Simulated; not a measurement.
NbAs:
```xyz
4
Lattice="-1.7087 1.7087 5.7658 1.7087 -1.7087 5.7658 1.7087 1.7087 -5.7658" Properties=species:S:1:pos:R:3 pbc="T T T"
Nb     0.0000     0.0000    11.5174
Nb     0.0000     1.7087     2.8686
As     0.0000     0.0000     4.8115
As     1.7087     0.0000     1.9285
```

Relaxed with plane-wave PAW LDA. Indices refer to the conventional cell of I4_1md, a = b = 3.417 Å, c = 11.532 Å, α = β = γ = 90.00°.

Question: Simulate the powder diffraction pattern (Cu Kα, λ = 1.54184 Å; lines above 1 %) up to 2θ = 90°.

Answer: Simulated powder pattern, Cu Kα, λ = 1.54184 Å (kinematic, ideal powder, no thermal factors, no anomalous dispersion; the 30 strongest lines at most, above 1 %, up to 2θ = 90°):

| 2θ (°) | d (Å) | I/Imax (%) | hkl |
|---|---|---|---|
| 27.22 | 3.276 | 14 | (101) |
| 31.02 | 2.883 | 19 | (004) |
| 35.14 | 2.554 | 48 | (103) |
| 40.48 | 2.229 | 100 | (112) |
| 47.56 | 1.912 | 38 | (105) |
| 53.64 | 1.709 | 28 | (200) |
| 61.17 | 1.515 | 2.8 | (211) |
| 62.60 | 1.484 | 17 | (107) |
| 63.27 | 1.470 | 9.5 | (204) |
| 64.66 | 1.441 | 1.8 | (008) |
| 65.75 | 1.420 | 15 | (213) |
| 74.48 | 1.274 | 19 | (215) |
| 79.30 | 1.208 | 8.9 | (220) |
| 79.97 | 1.200 | 4.9 | (109) |
| 86.96 | 1.120 | 14 | (217) |
| 87.55 | 1.114 | 4.0 | (224) |
| 88.81 | 1.102 | 3.1 | (208) |
| 89.80 | 1.092 | 3.3 | (303) |

The cell was relaxed with LDA under the symmetry of its start. The run is not spin-polarised.

Potentials: the later of the program's two PAW sets.
